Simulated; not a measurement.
ZnS (zinc blende, F-43m) at seven volumes, the unnamed program at the PBE level (PAW), scaled uniformly. One row is withheld.

```json
[
 {"V (Å³/atom)": "18.347", "P (GPa)": "8.09", "gap on the k-mesh (eV)": "2.43"},
 {"V (Å³/atom)": "18.952", "P (GPa)": "4.94", "gap on the k-mesh (eV)": "2.28"},
 {"V (Å³/atom)": "19.557", "P (GPa)": "2.27", "gap on the k-mesh (eV)": "2.15"},
 {"V (Å³/atom)": "20.161", "P (GPa)": "0.01", "gap on the k-mesh (eV)": "2.02"},
 {"V (Å³/atom)": "20.766", "P (GPa)": "?", "gap on the k-mesh (eV)": "?"},
 {"V (Å³/atom)": "21.371", "P (GPa)": "-3.55", "gap on the k-mesh (eV)": "1.77"},
 {"V (Å³/atom)": "21.976", "P (GPa)": "-4.94", "gap on the k-mesh (eV)": "1.65"}
]
```

Q: Fit the shown pressures and predict the withheld one.

A: P = (3/2)B₀(x^(7/2) − x^(5/2))[1 + (3/4)(B′ − 4)(x − 1)] with x = (V₀/V)^(2/3). Least squares on the six rows gives V₀ = 20.164 Å³/atom, B₀ = 69.4 GPa, B′ = 4.44. At V = 20.766, x = 0.9806 and P = -1.91 GPa. The run itself gave -1.92 GPa.

Q: Do the same for the gap.

A: In y = ln(V/V₀) the gap is close to a straight line, E_g = 2.02 - 4.3y eV (gaps rounded to 0.01 eV don't fix the small curvature); at y = 0.0294 that is 1.89 eV. The run gave 1.89 eV.

The PBE relaxation kept the symmetry of its start; phonons on a q-mesh show no instability.

Potentials: the later of the program's two PAW sets.
